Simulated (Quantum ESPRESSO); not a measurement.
Field gradients of Rb2ZrF6 from the PAW reconstruction of the field gradient on a scalar-relativistic PBE ground state (a modified build of Quantum ESPRESSO, JTH datasets). The input of pw.x:

```
&CONTROL
  calculation = 'scf'
  prefix = 'x'
  pseudo_dir = './pseudo'
  outdir = './out'
  tprnfor = .true.
/
&SYSTEM
  ibrav = 0
  nat = 9
  ntyp = 3
  ecutwfc = 45
  ecutrho = 180
  occupations = 'fixed'
  nbnd = 40
/
&ELECTRONS
  conv_thr = 1e-11
/
ATOMIC_SPECIES
Rb 85.468 Rb.GGA_PBE-JTH.UPF
Zr 91.224 Zr.GGA_PBE-JTH.UPF
F 18.998 F.GGA_PBE-JTH.UPF
CELL_PARAMETERS angstrom
    6.171574591074     0.000000000000     0.000000000000
   -3.085787295537     5.344740377221     0.000000000000
    0.000000000000     0.000000000000     4.667602800000
ATOMIC_POSITIONS crystal
Rb     0.333333000000     0.666667000000     0.705131156600
Rb     0.666666333333     0.333333666667     0.294868843400
Zr    -0.000000333333     0.000000333333     0.000000000000
F      0.840743594367     0.159256405633     0.766422448500
F      0.159255738967     0.840744261033     0.233577551500
F      0.840743594367     0.681488188733     0.766422448500
F      0.159255738967     0.318512477933     0.233577551500
F      0.318511811267     0.159256405633     0.766422448500
F      0.681487522067     0.840744261033     0.233577551500
K_POINTS automatic
4 4 5 0 0 0
```
The cell was made here from a computed Materials Project entry: strained by -2 % along the unique axis and by +1 % across it, atoms relaxed (PBE without dispersion, pw.x of Quantum ESPRESSO, symmetry kept). The parent is Rb2ZrF6 in P-3m1; whether this form has been observed was not checked. Stability against distortions was not tested. The run has no spin polarisation.

Vzz is the sum of three terms, each taken along its main axis: the smooth valence density, the ions (nucleus and frozen core) with the augmentation charges of all other spheres, and the all-electron minus smooth density in the atom's own sphere. The split hangs on the datasets.  Cores are frozen. Against all-electron runs on small test molecules, this scheme's |Vzz| missed by −6 to +4 % (−29 % in KF) on F. Rb, Zr had no test against all-electron runs.

```
site                        smooth valence density  ions and other spheres  own sphere  Vzz (a.u.)
--------------------------  ----------------------  ----------------------  ----------  ----------
Rb (atoms 1, 2)                              0.025                  -0.032  (withheld)  (withheld)
Zr (atom 3)                                  0.052                  -0.050  (withheld)  (withheld)
F (atoms 4, 5, 6, 7, 8, 9)                  -0.352                   0.408  (withheld)  (withheld)
```

Q: Some entries are withheld; supply them.

A: 
- Rb (atoms 1, 2), own sphere: -0.183
- Rb (atoms 1, 2), Vzz (a.u.): -0.189
- Zr (atom 3), own sphere: 0.588
- Zr (atom 3), Vzz (a.u.): 0.589
- F (atoms 4, 5, 6, 7, 8, 9), own sphere: 0.166
- F (atoms 4, 5, 6, 7, 8, 9), Vzz (a.u.): 0.222
